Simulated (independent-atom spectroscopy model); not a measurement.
Calculated by the mixture rule from the Elam, Ravel and Sieber tables (narrow beam). Densities come from database cells, mostly DFT-relaxed, and some compounds are hypothetical. Photon energy 140.5 keV.

**Question.** Which material comes closest to a target of 2.0 for narrow-beam half-value layer (mm)?
A. ZrH₆O₂F₆ (2.729 g/cm³)
B. Cs₂TiGe₃O₉ (4.587 g/cm³)
C. NdCrO₄ (5.067 g/cm³)
D. DyAl₂Si₂ (4.544 g/cm³)

**Answer.** C. The values are DyAl₂Si₂ 1.71; NdCrO₄ 1.97; Cs₂TiGe₃O₉ 3.13; ZrH₆O₂F₆ 10.1.
